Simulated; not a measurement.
Input file for the program:

Input:
```yaml
crystal:
  lattice:
    - [2.5180076405, 0.0, 0.0]
    - [-1.2590038203, 2.1806585836, 0.0]
    - [0.0, 0.0, 8.3047126774]
  atoms:
    - { symbol: C, position: [0.0, 0.0, 0.5929709422] }
    - { symbol: C, position: [0.0, 0.0, 0.4070290578] }
    - { symbol: C, position: [0.0, 0.0, 0.0929709422] }
    - { symbol: C, position: [0.0, 0.0, 0.9070290578] }
    - { symbol: C, position: [0.3333333333, 0.6666666667, 0.3444742249] }
    - { symbol: C, position: [0.6666666667, 0.3333333333, 0.6555257751] }
    - { symbol: C, position: [0.6666666667, 0.3333333333, 0.8444742249] }
    - { symbol: C, position: [0.3333333333, 0.6666666667, 0.1555257751] }
kpoints:
  mp_grid: { grid: [13, 13, 4] }
  band_path:
    path:
      - [[0.0, 0.0, 0.0], [0.5, 0.0, 0.0], [0.3333333333, 0.3333333333, 0.0], [0.0, 0.0, 0.0], [0.0, 0.0, 0.5], [0.5, 0.0, 0.5], [0.3333333333, 0.3333333333, 0.5], [0.0, 0.0, 0.5]]  # Γ-M-K-Γ-A-L-H-A
      - [[0.5, 0.0, 0.5], [0.5, 0.0, 0.0]]  # L-M
      - [[0.3333333333, 0.3333333333, 0.5], [0.3333333333, 0.3333333333, 0.0]]  # H-K
      - [VBM, CBM]
    npoints: 12
basis: { xc_grid: 2 }
hamiltonian:
  xc: pbe
  pseudopotentials: { kind: paw }
scf:
  n_extra_bands: 16
  convergence: { dr2_threshold: 0.0000000001 }
  occupations: { method: fixed }
checkpoint: { write: static.run }
output:
  forces: true
  stress: true
  eigenvalues: true
  cutoff_correction: 700 eV
  dos:
    e_range: [-15.0, 12.0]
    de: 0.05
    nscf_kmesh: { grid: [19, 19, 5] }
    projected: { site_lists: { cell: [C] } }
```

Output (shortened):

```
Pseudopotential: C, paw, valence charge 4
Functional definition: PBE
Crystal: 8 atoms, lattice volume = 45.600 Å³
Basis set: ecut = 420 eV, 909 PW (Γ), exchange–correlation on 36×36×120 points (8 copies of the dense FFT grid, shifted against one another)
Bands: 32, of which v1, the nominal top of the filled ones, is band 16 counted from 1 (15 counted from 0)
Symmetry: 24 space group operations
Space group: P63/mmc (ITA 194), of the structure as read, at distance tolerance 3.6e-5 Å
k-points: 63 of 676
SCF iter   1: F=—  HF=-2006.390736 eV  |F-HF|=—  |Δ(HF+E_count)|=         —  Δρ=3.00e-3  dr2=2.96e-3  ethr=1.77e-3  ⟨swp⟩=4.9  Hψ=7789  notcnv=0  defer=864
preconditioner: auto → none
SCF iter   2: F=—  HF=-2006.389946 eV  |F-HF|=—  |Δ(HF+E_count)|=   7.90e-4  Δρ=1.35e-3  dr2=3.73e-4  ethr=9.25e-6  ⟨swp⟩=2.7  Hψ=3381  notcnv=0  defer=880
SCF iter   3: F=—  HF=-2006.390073 eV  |F-HF|=—  |Δ(HF+E_count)|=   1.26e-4  Δρ=6.05e-4  dr2=9.26e-5  ethr=1.17e-6  ⟨swp⟩=2.1  Hψ=2286  notcnv=0  defer=880
SCF iter   4: F=—  HF=-2006.390121 eV  |F-HF|=—  |Δ(HF+E_count)|=   4.79e-5  Δρ=2.25e-4  dr2=7.35e-6  ethr=2.89e-7  ⟨swp⟩=2.1  Hψ=2127  notcnv=0  defer=615
SCF iter   5: F=—  HF=-2006.390129 eV  |F-HF|=—  |Δ(HF+E_count)|=   7.94e-6  Δρ=3.55e-5  dr2=1.80e-7  ethr=2.30e-8  ⟨swp⟩=2.4  Hψ=2450  notcnv=0  defer=609
SCF iter   6: F=—  HF=-2006.390130 eV  |F-HF|=—  |Δ(HF+E_count)|=   1.58e-6  Δρ=2.46e-6  dr2=1.34e-9  ethr=5.62e-10  ⟨swp⟩=2.0  Hψ=2328  notcnv=0  defer=609
SCF iter   7: F=-2006.390130 eV  HF=-2006.390130 eV  |F-HF|=2.91e-11  |Δ(HF+E_count)|=   2.39e-9  Δρ=3.69e-7  dr2=3.65e-11  ethr=1.00e-12  ⟨swp⟩=9.8  Hψ=10278  notcnv=0
SCF 1 converged in 7 iterations: F = -2006.390130 eV  dr2 = 3.65e-11
NSCF: frozen V_eff on 28 k-points
NSCF: frozen V_eff on 28 k-points
NSCF: frozen V_eff on 28 k-points
NSCF: frozen V_eff on 18 k-points
NSCF: frozen V_eff on 3 k-points
NSCF: frozen V_eff on 12 k-points
NSCF: frozen V_eff on 12 k-points
NSCF: frozen V_eff on 10 k-points
NSCF: frozen V_eff on 8 k-points
NSCF: frozen V_eff on 14 k-points
NSCF: frozen V_eff on 14 k-points
NSCF: frozen V_eff on 4 k-points
NSCF: frozen V_eff on 5 k-points
NSCF: frozen V_eff on 5 k-points
NSCF: frozen V_eff on 5 k-points
NSCF: frozen V_eff on 5 k-points
NSCF: frozen V_eff on 1 k-points
NSCF: frozen V_eff on 5 k-points
NSCF: frozen V_eff on 5 k-points
NSCF: frozen V_eff on 1 k-points
NSCF: frozen V_eff on 5 k-points
NSCF: frozen V_eff on 5 k-points
NSCF: frozen V_eff on 1 k-points
NSCF: frozen V_eff on 5 k-points
NSCF: frozen V_eff on 5 k-points
NSCF: frozen V_eff on 124 k-points
NSCF: frozen V_eff on 120 k-points
SCF converged after 7 iterations
Free energy (F): -2006.390130 eV
Harris-Foulkes:  -2006.390130 eV  (|F-HF|=2.91e-11)
Internal energy: -2006.390130 eV  (E = F + TS)
E sigma→0 (E₀):  -2006.390130 eV
Estimated correction to a cutoff of 700 eV: -0.030623 eV
Fermi energy:    13.354042 eV
--- Per-component energies (eV) ---
  E_band       = 136.853355
  E_kinetic    = 736.723289
  E_local      = -492.907583  (includes V_loc(G=0)·N_el)
  E_nonlocal   = 213.111233
  E_hartree    = 108.236278
  E_xc         = -389.415704
  E_vxc        = -483.425089  (∫ρ·V_xc dr)
  E_paw        = -793.628891  (= ΣΔE_a)
  E_vpaw       = -53.121139  (= ΣTr[D̂ρ^β])
  E_aug_tail   = 0.000070  (compensation charges beyond the density's cutoff)
  E_ewald      = -1388.508823
  E_smearing   =  0.000000  (= −TS)
  E_closure    =  0.000000  (closes the sum)
  Σ components = -2006.390130   (vs F -2006.390130, Δ=0.00e0)
  [band-id]    e_kinetic+e_local+e_nonlocal+2·e_hartree+e_vxc+e_vpaw+e_augmentation_tail = 136.853339   (vs E_band 136.853355, Δ=-1.63e-5)
--- Forces (eV/Å), atoms counted from 1 ---
  atom   1  C      0.00000000     0.00000000    -0.00125848
  atom   2  C      0.00000000     0.00000000     0.00125848
  atom   3  C      0.00000000     0.00000000    -0.00125848
  atom   4  C      0.00000000     0.00000000     0.00125848
  atom   5  C      0.00000000     0.00000000    -0.00126550
  atom   6  C      0.00000000     0.00000000     0.00126550
  atom   7  C      0.00000000     0.00000000    -0.00126550
  atom   8  C      0.00000000     0.00000000     0.00126550
  max |Σ_I F_I| component: 1.48e-16 eV/Å
--- Stress (GPa, compression-positive) ---
        0.015316       0.000000       0.000000
        0.000000       0.015316       0.000000
        0.000000       0.000000      -0.008859
  P = ⅓ Tr σ = 0.0073 GPa (0.073 kbar)
--- Band table (eV; the first three rows and the last of 63) ---
  k-point 0: bands = ["-8.1995", "-6.5632", "-6.4597", "-2.5554", "-0.1081", "6.5308", "6.6249", "10.4292", "10.4292", "11.5239", "11.5239", "11.6309", "11.6309", "13.1361", "13.3540", "13.3540", "18.6556", "18.6556", "18.8211", "20.4666", "20.4666", …
  k-point 1: bands = ["-8.0930", "-7.2467", "-5.5808", "-3.2960", "0.8109", "4.4885", "8.7056", "10.5057", "10.5057", "11.0941", "11.0941", "12.1396", "12.1396", "12.4122", "13.1684", "13.1684", "18.8760", "18.8760", "19.2446", "20.0683", "20.0683", …
  k-point 2: bands = ["-7.7746", "-7.7746", "-4.4814", "-4.4814", "2.5259", "2.5259", "10.7312", "10.7312", "10.7312", "10.7312", "10.7403", "10.7403", "12.7079", "12.7079", "12.7079", "12.7079", "19.4211", "19.4211", "19.4211", "19.4211", "20.0346", …
  k-point 62: bands = ["-1.4159", "-1.4159", "-0.2083", "-0.2083", "1.6396", "1.6396", "2.3651", "2.3651", "4.1825", "4.1825", "5.0771", "5.0771", "7.6491", "7.6491", "8.5700", "8.5700", "18.5977", "18.5977", "22.8064", "22.8064", "24.0810", "24.0810", …
```

Cost: about 40 core-seconds (a rough figure) on shared cores.

Space group P6_3/mmc. The first step of the workflow began from a Materials Project structure, measured or hypothetical. Its sites differ from those of the usual phase in this space group: another stacking or structure type. The cell was relaxed with PBE under the symmetry of its start; its stability against distortions is not shown here.

Potentials: the later of the program's two PAW sets.

The program is a plane-wave DFT code.
